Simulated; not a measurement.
**Vacancy hop by nudged elastic band: CsPbF3**

Run with:

```bash
dft run input.yaml --threads 4 --pin off --max-ram 8192MiB --backend cpu --events-out ev --progress --plain --runs-dir out
```

The input file (plane waves):

```yaml
crystal:
  lattice:
    - [4.810762, 0.0, 0.0]
    - [0.0, 4.810762, 0.0]
    - [0.0, 0.0, 9.621524]
  atoms:
    - { symbol: Pb, position: [0.00101793, 0.00256776, 9.384e-05] }
    - { symbol: F, position: [0.49980708, -0.00792608, -1.884e-05] }
    - { symbol: F, position: [0.00357265, 0.49957004, 0.00171472] }
    - { symbol: Cs, position: [0.49735619, 0.50480161, 0.25172573] }
    - { symbol: Pb, position: [0.00474339, 0.00537627, 0.49894128] }
    - { symbol: F, position: [0.49812188, -0.00598852, 0.50022378] }
    - { symbol: F, position: [0.00089397, 0.49749152, 0.50166671] }
    - { symbol: F, position: [0.00273614, -0.00575495, 0.75129897] }
    - { symbol: Cs, position: [0.50159115, 0.50623468, 0.74506597] }
kpoints:
  mp_grid: { grid: [3, 3, 2] }
magnetization:
  spin_polarized: false
scf:
  occupations: { method: fermi_dirac, width: 0.05 }
hamiltonian:
  pseudopotentials: { kind: paw }
  xc: pbe
basis:
  ecutwfc: 420
neb:
  images: 3
  relax_end_points: true
  climbing: true
  f_tol: 0.05
  max_iterations: 40
  order_check: false
  final_atoms:
    - { symbol: Pb, position: [0.00101793, 0.00256776, 9.384e-05] }
    - { symbol: F, position: [0.49980708, -0.00792608, -1.884e-05] }
    - { symbol: F, position: [-0.00059933, 0.99896607, 0.253065] }
    - { symbol: Cs, position: [0.49735619, 0.50480161, 0.25172573] }
    - { symbol: Pb, position: [0.00474339, 0.00537627, 0.49894128] }
    - { symbol: F, position: [0.49812188, -0.00598852, 0.50022378] }
    - { symbol: F, position: [0.00089397, 0.49749152, 0.50166671] }
    - { symbol: F, position: [0.00273614, -0.00575495, 0.75129897] }
    - { symbol: Cs, position: [0.50159115, 0.50623468, 0.74506597] }
```

Origin of the cell: a database entry, scaled a little.

The cell is 1×1×2 cells of CsPbF3 with one F taken out; atom 3 (F) hops into the empty site, 3.41 Å away before the end points are relaxed. All atoms were shaken by about 0.02 Å first.

Output (shortened):

```
Warning: neb: disabling space-group detection — the band's intermediate images generally break the endpoint symmetry, so no spatial operation reduces the k-mesh or symmetrises the density, ex […]
Pseudopotentials: kind: paw
Pseudopotential: Pb, paw, valence charge 14, recommended cutoff 420 eV (normal), Pb.paw
Pseudopotential: F, paw, valence charge 7, recommended cutoff 420 eV (normal), F.paw
Pseudopotential: Cs, paw, valence charge 9, recommended cutoff 420 eV (normal), Cs.paw
Functional definition: PBE
  exchange = pbe_x(kappa = kappa, mu = beta*pi^2/3)
  correlation = pbe_c(beta = beta)
parallel-image band execution: 3 concurrent image workers
NEB image 0
Crystal: 9 atoms, lattice volume = 222.675 Å³
Basis set: ecut = 420 eV, 4277 PW (Γ), exchange–correlation on 72×72×144 points (8 copies of the dense FFT grid, shifted against one another)
[… 9 lines left out …]
Initial density: superposition of atomic densities (neutral atoms: chi_scale 0, normalization atom), corrected by the library's trained network
Functional: x = pbe(κ = 0.804, μ = 0.219515), c = pbe(β = 0.066725)
SCF iter   1: F=—  HF=-39202.459216 eV  Δρ=3.65e-3  dr2=3.40e-2  defer=1
SCF iter   2: F=—  HF=-39202.457685 eV  Δρ=3.58e-3  dr2=1.80e-2  defer=37
SCF iter   3: F=—  HF=-39202.455478 eV  Δρ=2.07e-3  dr2=6.49e-3  defer=37
[… 2 lines left out …]
SCF iter   6: F=—  HF=-39202.453885 eV  Δρ=3.53e-5  dr2=2.26e-6  defer=37
SCF iter   7: F=—  HF=-39202.453886 eV  Δρ=2.29e-5  dr2=7.75e-7  defer=37
SCF iter   8: F=-39202.453886 eV  HF=-39202.453886 eV  Δρ=4.33e-6  dr2=3.10e-8
NEB iter   1: max|band force component| = 1.306e1 eV/Å  barrier→ = 3.6560 eV  barrier← = 3.9200 eV  Δτ_max = 0.1967 Å  (55 SCF iters)
NEB iter   2: max|band force component| = 2.667e0 eV/Å  barrier→ = 0.9560 eV  barrier← = 1.2200 eV  Δτ_max = 0.1370 Å  (32 SCF iters)
NEB iter   3: max|band force component| = 1.600e0 eV/Å  barrier→ = 0.7051 eV  barrier← = 0.9691 eV  Δτ_max = 0.1966 Å  (31 SCF iters)
NEB iter   4: max|band force component| = 6.063e-1 eV/Å  barrier→ = 0.4482 eV  barrier← = 0.7122 eV  Δτ_max = 0.1973 Å  (36 SCF iters)
NEB iter   5: max|band force component| = 5.943e-1 eV/Å  barrier→ = 0.3907 eV  barrier← = 0.6547 eV  CI = image 2  Δτ_max = 0.1935 Å  (31 SCF iters)
NEB iter   6: max|band force component| = 2.498e-1 eV/Å  barrier→ = 0.4909 eV  barrier← = 0.7549 eV  CI = image 2  Δτ_max = 0.0651 Å  (32 SCF iters)
NEB iter   7: max|band force component| = 1.956e-1 eV/Å  barrier→ = 0.4846 eV  barrier← = 0.7486 eV  CI = image 2  Δτ_max = 0.0618 Å  (28 SCF iters)
NEB iter   8: max|band force component| = 1.055e-1 eV/Å  barrier→ = 0.4781 eV  barrier← = 0.7421 eV  CI = image 2  Δτ_max = 0.0284 Å  (26 SCF iters)
NEB iter   9: max|band force component| = 3.499e-2 eV/Å  barrier→ = 0.4759 eV  barrier← = 0.7399 eV  CI = image 2  Δτ_max = 0.0000 Å  (25 SCF iters)
--- NEB band (5 images, 9 band iterations, 296 SCF iterations, 60 more in tests of the images' electronic states and relaxations of end points) ---
  forward barrier  = 0.475937 eV
  backward barrier = 0.739921 eV
  lagrangian_above_aufbau_ev (what the smearing adds, to first order; not taken off the barriers): saddle image -0.018027 eV, end points -0.001832 and -0.013466 eV
  climbing image's point = of an order that was not read
  energies are F+E_penalty+E_count in eV, relative to image 0
  image     s (Å)  Δ vs image 0  max|band force component| (eV/Å)
      0    0.0000      0.000000                                 —
      1    0.8065      0.100225                          1.376e-2
  *   2    1.6129      0.475937                          3.499e-2
      3    2.6541     -0.176394                          1.783e-2
      4    3.6955     -0.263985                                 —
```

The converged band:

```tsv
image	path over all atoms (Å)	ΔF (eV)	F x	y	z (Å)
0	0.00	0.000	0.01	2.41	0.13
1	0.81	0.100	0.00	2.66	0.83
2	1.61	0.476	0.00	3.13	1.47
3	2.65	-0.176	0.00	3.90	2.14
4	3.70	-0.264	0.01	4.81	2.41
```

Relaxed start, forces in eV/Å:

```xyz
9
Lattice="4.811 0.000 0.000 0.000 4.811 0.000 0.000 0.000 9.622" Properties=species:S:1:pos:R:3:forces:R:3 pbc="T T T" image=0
Pb    0.005    0.000    0.142    0.000    0.000    0.000
F     2.410   -0.016    0.131    0.000    0.002    0.000
F     0.010    2.407    0.133   -0.001    0.000    0.000
Cs    2.410    2.406    2.405    0.000    0.000    0.000
Pb    0.004    0.000    4.669    0.000    0.000    0.001
F     2.409   -0.014    4.680    0.000    0.001    0.000
F     0.008    2.407    4.681    0.000    0.000    0.000
F     0.005    0.000    7.219    0.000   -0.001   -0.001
Cs    2.407    2.415    7.215    0.000   -0.001    0.001
```

Highest image (2), forces in eV/Å:

```xyz
9
Lattice="4.811 0.000 0.000 0.000 4.811 0.000 0.000 0.000 9.622" Properties=species:S:1:pos:R:3:forces:R:3 pbc="T T T" image=2
Pb    0.004    0.066    0.067   -0.001    0.005   -0.025
F     2.409   -0.085    0.125    0.001    0.017    0.002
F     0.004    3.132    1.475    0.000   -0.026    0.024
Cs    2.410    2.345    2.561   -0.001    0.004   -0.015
Pb    0.004    0.099    4.602    0.001   -0.019    0.006
F     2.409    0.016    4.791    0.000    0.000   -0.006
F     0.005    2.515    4.922    0.000    0.025    0.004
F     0.005    0.137    6.852    0.000    0.004    0.014
Cs    2.409    2.579    7.092    0.000   -0.010   -0.004
```

Relaxed end, forces in eV/Å:

```xyz
9
Lattice="4.811 0.000 0.000 0.000 4.811 0.000 0.000 0.000 9.622" Properties=species:S:1:pos:R:3:forces:R:3 pbc="T T T" image=4
Pb    0.001   -0.001    0.003   -0.002    0.000   -0.001
F     2.406   -0.003    0.003    0.000    0.001   -0.001
F     0.012    4.805    2.412    0.001   -0.001    0.000
Cs    2.403    2.412    2.421   -0.001    0.000    0.003
Pb   -0.001    0.005    4.813    0.000    0.001    0.000
F     2.402   -0.018    4.812    0.001    0.001    0.001
F     0.011    2.416    4.811    0.000   -0.001    0.000
F     0.012   -0.027    7.215    0.002    0.000   -0.001
Cs    2.403    2.417    7.206   -0.001    0.000   -0.002
```

Barrier of this path: 0.48 eV forwards, 0.74 eV backwards, after 9 band iterations.

Caveats: no moments, though an odd count or open d shells may carry them; no spin-orbit coupling, though heavy elements are present; the k mesh is coarse if the cell is a metal; a small cell with a neutral vacancy and no spin, whose shape can make like sites unlike; the cell is held at a rescaled volume, and strain moves barriers; the hop was drawn among near neighbours and need not be the easiest path; few images and a loose tolerance, and neither the top nor the ends were tested for their order.

It ran for 91 s on 4 threads of Intel(R) Xeon(R) 6975P-C (Granite Rapids), with other jobs on the host, peak memory 1 GiB, from the program's own first density.
